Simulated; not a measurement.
Consider the following.

TiN:
```cif
data_N4Ti4
_chemical_formula_sum 'N4 Ti4'
_space_group_name_H-M_alt 'Fm-3m'
_space_group_IT_number 225
_space_group_name_Hall '-F 4 2 3'
_cell_length_a 4.24669
_cell_length_b 4.24669
_cell_length_c 4.24669
_cell_angle_alpha 90.000
_cell_angle_beta 90.000
_cell_angle_gamma 90.000
loop_
_atom_site_label
_atom_site_type_symbol
_atom_site_symmetry_multiplicity
_atom_site_Wyckoff_symbol
_atom_site_fract_x
_atom_site_fract_y
_atom_site_fract_z
_atom_site_occupancy
N1 N 4 a 0.00000 0.00000 0.00000 1
Ti1 Ti 4 b 0.50000 0.50000 0.50000 1
```
(The calculation used a cell of 2 atoms; values per cell refer to that cell.)

This is the PBE-relaxed structure.

Q: All from plane-wave PAW PBE, unless another level is named. Predict the electronic character.

A: metallic (no gap).

Q: What about the density of states at the Fermi level?

A: 0.42 states/eV per atom (mean over ±0.08 eV).

Q: Next, the formation energy from the elements (no fitted shifts)?

A: -1.70 eV/atom.

The cell was relaxed with PBE under the symmetry of its start. The run is not spin-polarised. With an odd number of electrons in the cell and no spin polarisation, the count alone makes it a metal. The references are the lowest solids computed at this level, not always the standard phases (solids in place of the gases).

Potentials: the later of the program's two PAW sets.
